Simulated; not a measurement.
Data sheet: SiTe (DFT)

SiTe:
```cif
data_Si2Te2
_chemical_formula_sum 'Si2 Te2'
_space_group_name_H-M_alt 'P 1'
_space_group_IT_number 1
_cell_length_a 4.91792
_cell_length_b 4.91792
_cell_length_c 3.93429
_cell_angle_alpha 90.000
_cell_angle_beta 90.000
_cell_angle_gamma 90.000
loop_
_space_group_symop_operation_xyz
  'x, y, z'
loop_
_atom_site_label
_atom_site_type_symbol
_atom_site_fract_x
_atom_site_fract_y
_atom_site_fract_z
_atom_site_occupancy
Si1 Si 0.00000 0.50000 0.33068 1
Si2 Si 0.50000 0.00000 0.66932 1
Te1 Te 0.50000 0.50000 0.00000 1
Te2 Te 0.00000 0.00000 0.00000 1
```

Space group P4/nmm (No. 129); conventional cell a = b = 4.918 Å, c = 3.934 Å, α = β = γ = 90.00°.

Method: plane-wave PAW LDA. Structure relaxed to zero pressure with the same functional. Other levels are named where they apply.

Cell and energy:

```json
{
 "volume_per_atom": "23.79 Å³",
 "density": "5.43 g/cm³",
 "Formation energy from the elements (no fitted shifts)": "0.45 eV/atom"
}
```

Electronic structure:

```json
{
 "electronic_character": "metallic (no gap)",
 "Density of states at the Fermi level": "0.53 states/eV per atom (mean over ±0.08 eV)"
}
```

Phonons:

```json
{
  "highest_zone_centre_frequency": "181 cm⁻¹",
  "zone_centre_stability": "no imaginary mode at Γ"
}
```

The start of the workflow was typed in or built on a structure type; neither database checked (COD, Materials Project) lists it. Whether it is the stable phase at ambient conditions was not checked. Symmetry was held in the LDA relaxation. The volume moved by -20 % from the start of the relaxation. Its formation energy is positive at this level, so the cell may be metastable or incomplete. A crystal of weakly bound layers computed without a dispersion correction: the cell and the soft elastic constants depend strongly on that. As this level gives no gap, phonon frequencies hold no LO–TO term and depend on the k-mesh and smearing (Fermi–Dirac, 0.1 eV here). The references are the lowest solids computed at this level, not always the standard phases. Scalar-relativistic: spin–orbit coupling is off unless named, which matters more the heavier the elements.

Potentials: the earlier of the program's two PAW sets. The files were generated under PBE; for other functionals the program regenerates the frozen cores, and for LDA and PBEsol the local potential too.
